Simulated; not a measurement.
An input:

Input:
```yaml
crystal:
  lattice:
    - [2.3877883962, -8.6162275289, 0.0]
    - [2.3877883962, 8.6162275289, 0.0]
    - [0.0, 0.0, 4.5449685829]
  atoms:
    - { symbol: Ca, position: [0.8982746062, 0.1017253938, 0.75] }
    - { symbol: Ca, position: [0.1017253938, 0.8982746062, 0.25] }
    - { symbol: Bi, position: [0.5636983626, 0.4363016374, 0.75] }
    - { symbol: Bi, position: [0.4363016374, 0.5636983626, 0.25] }
    - { symbol: Bi, position: [0.2559862974, 0.7440137026, 0.75] }
    - { symbol: Bi, position: [0.7440137026, 0.2559862974, 0.25] }
kpoints:
  mp_grid: { grid: [9, 9, 9] }
hamiltonian:
  xc: r2scan
  pseudopotentials: { kind: paw }
scf:
  occupations: { method: gaussian, width: 0.1 }
relax:
  f_tol: 0.01
  max_steps: 60
  cell: { stress_tol: 0.008 }
output: { eigenvalues: true }
```

How many symmetry operations and irreducible k-points will the run report?

8 operations, 125 of 729 k-points.

With a cutoff of 500 eV, how many plane waves at Γ?

4739.

It took around 5 core-minutes (rough) on shared server cores.

Space group Cmcm. The first step of the workflow began from a Materials Project structure, measured or hypothetical; the Crystallography Open Database copy checked does not list it. Whether it is the stable phase at ambient conditions was not checked. The cell was relaxed with r²SCAN under the symmetry of its start; its stability against distortions is not shown here. Spin–orbit coupling is left out wherever it is not named.

Potentials: the later of the program's two PAW sets.

The program is a plane-wave DFT code.
